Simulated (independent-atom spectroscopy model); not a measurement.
k-ratios are calculated against notional pure-element standards by Monte Carlo with 8000 tracks; absorption is included, secondary fluorescence is not, and H to Be give no line.

**Question.** At 20 keV and take-off angle 40° a compound of density 7.817 g/cm³ gives the k-ratios Nb Lα 0.739, Co Kα 0.129, Si Kα 0.0499. It holds only these elements. What is its simplest formula?

**Answer.** The composition follows by iterating the matrix correction: Nb₄CoSi, with mass fractions Nb 81.0 %, Co 12.8 %, Si 6.1 %. The matrix corrections, mass fraction over k-ratio, are Nb 1.10, Co 1.00, Si 1.23; the escaping fractions of the generated X-rays are Nb 0.70, Co 0.94, Si 0.59.

Run: 0.88 s of CPU time on 1 thread of Intel(R) Xeon(R) Processor @ 2.60GHz (shared host), peak memory 0.87 GiB. The time includes the standards where they had not yet been cached.
